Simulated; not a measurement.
# Settings compared: GaCu₂PdS₄

input.yaml:

```yaml
crystal:
  lattice:
    - [0.0, 5.40403612, 0.0]
    - [5.40403612, 0.0, 0.0]
    - [2.70201856, 2.70201856, -5.3345535]
  atoms:
    - { symbol: Cu, position: [0.75, 0.25, 0.5] }
    - { symbol: Cu, position: [0.25, 0.75, 0.5] }
    - { symbol: Ga, position: [0.0, 0.0, 0.0] }
    - { symbol: Pd, position: [0.5, 0.5, 0.0] }
    - { symbol: S, position: [0.62745, 0.62745, 0.25288] }
    - { symbol: S, position: [0.37255, 0.88033, 0.74712] }
    - { symbol: S, position: [0.11967, 0.11967, 0.25288] }
    - { symbol: S, position: [0.88033, 0.37255, 0.74712] }
  symmetry: { tolerance: 0.0003 }
kpoints:
  mp_grid: { grid: [4, 4, 4], shift: [0, 0, 0] }
magnetization:
  spin_polarized: false
scf:
  occupations: { method: fermi_dirac }
hamiltonian:
  pseudopotentials: { kind: paw }
  xc: r2scan
  hubbard:
    projectors: all-electron-ortho-atomic
    sites: [{ species: Cu, l: d, u_eff: 3.43 }]
basis:
  ecutwfc: 500
output:
  forces: true
  stress: true
  eigenvalues: true
relax:
  max_steps: 40
  cell: {}
```

Run with:

```bash
dft run input.yaml --threads 1 --pin off --max-ram 2560MiB --backend cpu --events-out ev --progress --plain --runs-dir out
```

Origin of the cell: a known structure type with other elements, at an estimated volume, so it need not be a known compound.

The smearing width isn't typed, so it takes its default of 0.1 eV.

Output of this run (shortened):

```
Warning: crystal.lattice misses the space group found at crystal.symmetry.tolerance 3.0e-4 in a digit that the deck types, which is why this is a warning: making the lattice exact moves one o […]
Cu: projections on atomic orbitals take those of the free atom [Ne] 3s2 3p6 3d10 4s1, of charge +0.00 (hamiltonian.pseudopotentials.projection_atoms); the dataset's partial waves leave at mos […]
Ga: projections on atomic orbitals take those of the free atom [Ar] 3d10 4s2 4p1, of charge +0.00 (hamiltonian.pseudopotentials.projection_atoms); the dataset's partial waves leave at most 1. […]
Pd: projections on atomic orbitals take those of the free atom [Ar 3d10] 4s2 4p6 4d10, of charge +0.00 (hamiltonian.pseudopotentials.projection_atoms); the dataset's partial waves leave at mo […]
S: projections on atomic orbitals take those of the free atom [Ne] 3s2 3p4, of charge +0.00 (hamiltonian.pseudopotentials.projection_atoms); the dataset's partial waves leave at most 1.6e-7 o […]
Pseudopotentials: kind: paw
Pseudopotential: Cu, paw, valence charge 19, recommended cutoff 500 eV (meta_gga), Cu.paw
Pseudopotential: Ga, paw, valence charge 13, recommended cutoff 500 eV (meta_gga), Ga.paw
Pseudopotential: Pd, paw, valence charge 18, recommended cutoff 500 eV (meta_gga), Pd.paw
Pseudopotential: S, paw, valence charge 6, recommended cutoff 500 eV (meta_gga), S.paw
Functional definition: r2SCAN
[… 20 lines left out …]
Initial density: superposition of atomic densities (chi_scale 0.1, normalization cell, long waves of neutral atoms under a Hubbard term (reshape's long-wave potential 0.02 eV rms, cloud 2.44 Å wide))
Functional: x = r2scan, c = r2scan; τ floored in thin density (d = 2e-4 eV/Å³)
SCF iter   1: F=—  HF=-27670.681698 eV  Δρ=1.40e-1  dr2=5.84e1  dr2_τ=1.65e0  defer=3
SCF iter   2: F=—  HF=-27665.331506 eV  Δρ=9.10e-2  dr2=1.04e1  dr2_τ=2.39e0  defer=15
SCF iter   3: F=—  HF=-27664.356641 eV  Δρ=2.95e-2  dr2=1.37e0  dr2_τ=2.37e-2  defer=33
SCF iter   4: F=—  HF=-27664.196616 eV  Δρ=1.68e-2  dr2=3.45e-1  dr2_τ=9.53e-3  defer=33
SCF iter   5: F=—  HF=-27664.184198 eV  Δρ=6.96e-3  dr2=7.47e-2  dr2_τ=1.77e-3  defer=33
[… 4 lines left out …]
SCF iter  10: F=—  HF=-27664.184422 eV  Δρ=1.95e-4  dr2=4.18e-5  dr2_τ=6.84e-7  defer=33
SCF iter  11: F=—  HF=-27664.184457 eV  Δρ=2.66e-5  dr2=1.83e-6  dr2_τ=4.33e-8  defer=33
SCF iter  12: F=—  HF=-27664.184458 eV  Δρ=1.82e-5  dr2=5.65e-7  dr2_τ=1.05e-8  defer=33
SCF iter  13: F=—  HF=-27664.184458 eV  Δρ=1.08e-5  dr2=3.39e-7  dr2_τ=1.43e-8  defer=33
SCF iter  14: F=-27664.184458 eV  HF=-27664.184458 eV  Δρ=1.81e-6  dr2=8.69e-9  dr2_τ=2.03e-10
relax step   1: F+E_penalty+E_count = -27664.184458 eV  Δ(F+E_penalty+E_count) = +0.000e0 eV  max|allowed force component| = 1.342e-1 eV/Å  Δτ_max = 0.0000 Å  P = -3.030 GPa  Ω = 155.788 Å³ […]
relax step   2: F+E_penalty+E_count = -27664.245715 eV  Δ(F+E_penalty+E_count) = -6.126e-2 eV  max|allowed force component| = 1.067e-1 eV/Å  Δτ_max = 0.0114 Å  P = -1.273 GPa  Ω = 152.159 Å³ […]
relax step   3: F+E_penalty+E_count = -27664.263067 eV  Δ(F+E_penalty+E_count) = -1.735e-2 eV  max|allowed force component| = 8.759e-3 eV/Å  Δτ_max = 0.0159 Å  P = +0.191 GPa  Ω = 149.320 Å³ […]
relax step   4: F+E_penalty+E_count = -27664.262976 eV  Δ(F+E_penalty+E_count) = +9.185e-5 eV  max|allowed force component| = 1.305e-2 eV/Å  Δτ_max = 0.0026 Å  P = -0.046 GPa  Ω = 149.699 Å³ […]
relax step   5: F+E_penalty+E_count = -27664.263165 eV  Δ(F+E_penalty+E_count) = -1.898e-4 eV  max|allowed force component| = 2.931e-3 eV/Å  Δτ_max = 0.0018 Å  P = +0.014 GPa  Ω = 149.607 Å³ […]
relax step   6: F+E_penalty+E_count = -27664.260766 eV  Δ(F+E_penalty+E_count) = +2.400e-3 eV  max|allowed force component| = 3.026e-3 eV/Å  Δτ_max = 0.0000 Å  P = +0.002 GPa  Ω = 149.607 Å³  stress off target by 3.64e-2 GPa […]
SCF 6 converged in 9 iterations: F = -27664.260766 eV  dr2 = 1.14e-11
basis re-selected at this cell: Δ(F+E_penalty+E_count) = +2.400e-3 eV, ΔP = -0.012 GPa vs the last step (what re-selecting the basis moved, of the pressure what is left beyond the Pulay corre […]
SCF converged after 9 iterations
Free energy (F): -27664.260766 eV
Harris-Foulkes:  -27664.260766 eV  (|F-HF|=3.64e-12)
Internal energy: -27664.096618 eV  (E = F + TS)
E sigma→0 (E₀):  -27664.178692 eV
Entropy (-TS):   -0.164147 eV (-20.518 meV/atom)
Fermi energy:    8.170208 eV
--- Per-component energies (eV) ---
  E_band       = -1472.187814
  E_kinetic    = 1654.489333
  E_local      = -16537.209576  (includes V_loc(G=0)·N_el)
  E_nonlocal   = 1565.406363
  E_hartree    = 7267.513387
  E_xc         = -753.018033
  E_vxc        = -913.614234  (∫ρ·V_xc dr)
  E_hubbard    = 0.850301  (on-site DFT+U / exact-exchange correction)
  E_vhub       = -31.721620  (the Hubbard potential's part of the band-sum identity)
  E_paw        = -11583.914070  (= ΣΔE_a)
  E_vpaw       = -1800.073457  (= ΣTr[D̂ρ^β])
  E_aug_tail   = 0.000360  (compensation charges beyond the density's cutoff)
  E_vtau       = 55.508207  (kinetic-family band-sum trace: ∫τ·v_τ [+ j·A + Jᵃ·Aᵃ] dr)
  E_ewald      = -9276.068242
  E_core_change = -2.146439  (= ΣΔE_core)
  E_smearing   = -0.164147  (= −TS)
  Σ components = -27664.260766   (vs F -27664.260766, Δ=0.00e0)
--- Forces (eV/Å), atoms counted from 1 ---
  atom   1  Cu     0.000000    -0.000000     0.000000
  atom   2  Cu     0.000000    -0.000000    -0.000000
  atom   3  Ga    -0.000000    -0.000000     0.000000
  atom   4  Pd    -0.000000    -0.000000    -0.000000
  atom   5  S      0.000822     0.000822     0.003026
  atom   6  S      0.000822    -0.000822    -0.003026
  atom   7  S     -0.000822    -0.000822     0.003026
  atom   8  S     -0.000822     0.000822    -0.003026
  max |Σ_I F_I| component: 6.38e-17 eV/Å
--- Stress (GPa, compression-positive) ---
        0.020703       0.000000       0.000000
        0.000000       0.020703       0.000000
        0.000000       0.000000      -0.036400
  P = ⅓ Tr σ = 0.0017 GPa (0.017 kbar)
Occupation matrices written to <dir>
--- Relaxed structure (5 steps of the walk, 5 accepted, 1 SCFs on fresh bases) ---
  F+E_penalty+E_count = -27664.260766 eV   max|allowed force component| = 3.026e-3 eV/Å   (the final SCF, on the basis selected at the relaxed cell)
  cell:  # Å, volume = 149.6069 Å³
    - [-5.895e-15, 5.370044, 2.516e-7]
    - [5.370044, -5.895e-15, 2.516e-7]
    - [2.685022, 2.685022, -5.187951]
  atoms:
    - { symbol: Cu, position: [0.750000, 0.250000, 0.500000] }
    - { symbol: Cu, position: [0.250000, 0.750000, 0.500000] }
    - { symbol: Ga, position: [0.0, 0.0, 0.0] }
    - { symbol: Pd, position: [0.5, 0.5, 0.0] }
    - { symbol: S, position: [0.627927, 0.627927, 0.256719] }
    - { symbol: S, position: [0.372073, 0.884646, 0.743281] }
    - { symbol: S, position: [0.115354, 0.115354, 0.256719] }
    - { symbol: S, position: [0.884646, 0.372073, 0.743281] }
```

The same input was run again with these changes:

1. `scf.mixing.preconditioner` default → none
2. `hamiltonian.hubbard` { projectors: all-electron-ortho-atomic, sites: [{ species: Cu, l: d, u_eff: 3.43 }] } → { sites: [{ species: Pd, l: d, u_eff: 6.0 }], double_counting: fll }; `scf.occupations.method` fermi_dirac → tetrahedron_uncorrected
3. `scf.occupations.method` fermi_dirac → tetrahedron_uncorrected; `relax.f_tol` default → 0.1; `relax.max_displacement` default → 0.1; `basis.ecutwfc` 500 → "550 eV"
4. `hamiltonian.xc` r2scan → PBE-sol; `scf.max_iter` default → 80

| run | end | SCF iterations | volume (Å³/atom) | max force component (eV/Å) | moment (μB) | ΔE(σ→0) (meV/atom) |
| --- | --- | --- | --- | --- | --- | --- |
| base | converged | 57 | 18.70 | 0.003 | – | 0 |
| 1 | converged | 51 | 18.70 | 0.003 | – | 0.00 |
| 2 | converged | 65 | 18.60 | 0.002 | – | – |
| 3 | converged | 64 | 18.70 | 0.001 | – | 9.34 |
| 4 | input refused | 0 | – | – | – | – |

Energies are compared only where functional, datasets, charge and starting cell are the same.

Caveats of the base run: no moments, though an odd count or open d shells may carry them; the k mesh is coarse if the cell is a metal; the relaxation held the start's symmetry, so the end may be a saddle point.

Run 2: forces and stress under tetrahedra may miss the slope of the energy.
Run 3: forces and stress under tetrahedra may miss the slope of the energy.

Time of the base run: 93 s on 1 thread of Intel(R) Xeon(R) 6975P-C (Granite Rapids), on a shared host, peak memory 0.94 GiB, from the program's own first density.
